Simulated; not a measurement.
The slice is one period of a {110} plane through atoms; its size isn't given.

The numbers are results of PBEsol (plane waves to 420 eV, PAW, scalar-relativistic), not measurements. Near the nuclei the fields are pseudised (PAW); where an atom keeps semicore shells as valence, they peak there.

```
|9999774422000000000022447799|
|8877553311000000000011335577|
|4444331100000000000000113344|
|2222111100000000000000111122|
|1111111100000000000000111111|
|2222221111000000000011112222|
|3333222211000000000011222233|
|4444332211110000001111223344|
|5555443322110000001122334455|
|6655443322110000001122334455|
|5555443322110000001122334455|
|4444332211110000001111223344|
|3333222211000000000011222233|
|2222221111000000000011112222|
|1111111100000000000000111111|
|2222111100000000000000111122|
|4444331100000000000000113344|
|8877553311000000000011335577|
|9999774422000000000022447799|
|9999884422110000001122448899|
```
Scale: ten equal steps from -1.64 (start of '0') to 1.32 (end of '9'), in the order '0123456789'. Values: log₁₀ of the valence density in e/Å³. The map has 14 points along u (two characters each, u = 0 at the left) and 20 along v (v = 0 in the bottom row). The scale is logarithmic, as a density can span decades between atoms and voids.

```
|xxxx**==              ==**xx|
|xx**++::              ::++**|
|====::                  ..==|
|                            |
|                            |
|####**++::..      ..::++**##|
|@@@@@@@@**::      ::**@@@@@@|
|xx@@@@@@%%==      ==%%@@@@@@|
|xxxx@@@@@@==..  ..++@@@@@@xx|
|xxxxxx@@@@++..  ..++@@@@xxxx|
|xxxx@@@@@@++..  ..==@@@@@@xx|
|xx@@@@@@%%==      ==%%@@@@@@|
|@@@@@@@@**::      ::**@@@@@@|
|####**++::..      ..::++**##|
|                            |
|                            |
|====..                  ::==|
|xx**++::              ::++**|
|xxxx**==              ==**xx|
|xxxxxx==              ==xxxx|
```
Scale: ten equal steps from 0.01 (start of ' ') to 1.00 (end of '@'), in the order ' .:-=+*#%@'. Values: electron localisation function (ELF). The map has 14 points along u (two characters each, u = 0 at the left) and 20 along v (v = 0 in the bottom row). Points within 0.5 Å of a nucleus are blanked (x), as the pseudised field means little there.

Problem. Which relaxed crystal do these maps come from?
A. SnSe (rock salt)
B. hypothetical BeTe (rock salt)
C. ZrC (rock salt)
D. NaH (rock salt)

Solution. D, NaH (rock salt). Atoms on the slice: Na at (0.00, 0.00); H at (0.00, 0.50)

All were relaxed with their symmetry unable to fall. BeTe was placed on the rocksalt prototype; in this space group it isn't among the measured cells at hand, so it is a hypothetical phase, unless it forms under other conditions; the measured ambient cells at hand have space group No. 216. Spin-orbit coupling is left out. This is one of several known forms of SnSe; the measured ambient cells at hand have space group No. 62. ZrC is run without spin polarisation.
